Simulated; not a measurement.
## Calculated quadrupolar parameters for SrPH3O4

The cell is a computed structure from the Materials Project (it need not be an observed phase), atoms as given.

Space group P2_1/c (No. 14); a = 7.6884, b = 7.1579, c = 8.2404 Å, β = 108.47°.

```
site  Wyckoff  site symmetry       x       y       z
  Sr       4e              1  0.6265  0.3597  0.3460
  H5       4e              1  0.1112  0.2609  0.0043
  H9       4e              1  0.9958  0.3940  0.7016
 H13       4e              1  0.1919  0.5470  0.2723
   P       4e              1  0.2721  0.3488  0.9950
 O21       4e              1  0.4274  0.2004  0.0423
 O22       4e              1  0.8600  0.1163  0.1491
 O25       4e              1  0.3206  0.9966  0.6338
 O29       4e              1  0.2277  0.0778  0.3117
```

One atom of each set is listed.

All values are calculated (DFT, r2SCAN, plane waves and PAW, scalar-relativistic, 500 eV cutoff, Γ-centred 4×4×3 k-points, Fermi–Dirac smearing 0.02 eV), not measured.

Conventions: |V_zz| ≥ |V_yy| ≥ |V_xx|, η = (V_xx − V_yy)/V_zz, C_Q = eQV_zz/h. ν_Q = 3|C_Q|/[2I(2I − 1)].

⁸⁷Sr: I = 9/2, Q = 305.0 mb; ²H: I = 1, Q = 2.858 mb; ¹⁷O: I = 5/2, Q = -25.58 mb. Q values from Pyykkö, Mol. Phys. 116, 1328 (2018).

**Question.** What field gradients does the calculation give at each kind of site?

**Answer.** 

| site | atoms | first shell | C_Q (MHz) | η | ν_Q (MHz) |
| --- | --- | --- | --- | --- | --- |
| Sr | 4 | 7 O at 2.51–2.73 Å | -36.6 | 0.85 | 1.52 |
| H5 | 4 | 1 P at 1.41 Å | 0.114 | 0.01 | 0.172 |
| H9 | 4 | 1 O at 1.00 Å; also 1 O at 1.74 Å | 0.198 | 0.14 | 0.297 |
| H13 | 4 | 1 O at 0.99 Å; also 1 O at 1.76 Å | 0.210 | 0.13 | 0.314 |
| O21 | 4 | 1 P at 1.55 Å; also 3 Sr at 2.59–2.73 Å | -4.91 | 0.17 | 0.736 |
| O22 | 4 | 2 H at 0.99–1.00 Å, angle 105°; also 2 Sr at 2.58–3.28 Å | 8.04 | 0.81 | 1.21 |
| O25 | 4 | 1 P at 1.55 Å; also 1 H at 1.76 Å, 2 Sr at 2.58–2.65 Å | -4.89 | 0.21 | 0.733 |
| O29 | 4 | 1 P at 1.53 Å; also 1 H at 1.74 Å, 1 Sr at 2.51 Å | -4.88 | 0.29 | 0.732 |

At H5, O21, O25 and O29 V_zz points along its bond to P (within 4°) in each case. At H9 and H13 V_zz points along its bond to O (within 2°) in each case.

P has no stable isotope with a ground-state quadrupole moment in the table, so these sites are left out.

The largest force is 0.6 eV/Å, so the atoms aren't at the calculated equilibrium and relaxing them would move these values. Without spin–orbit coupling (the program notes it for Sr) the gradients can shift by some per cent, and by up to a factor of two, as the program warns. The lattice is static: at room temperature water may turn and average the couplings of its hydrogen.

Hardware: 1 thread of Intel Xeon Processor @ 2.50GHz (Skylake/Cascade Lake) (x86_64; 62 cores open to the job, memory cap 3.0 GiB, no GPU), a shared host with a load of 0.9 a core. Wall time 7.1 min, CPU time 6.9 min, peak memory 2 GiB.
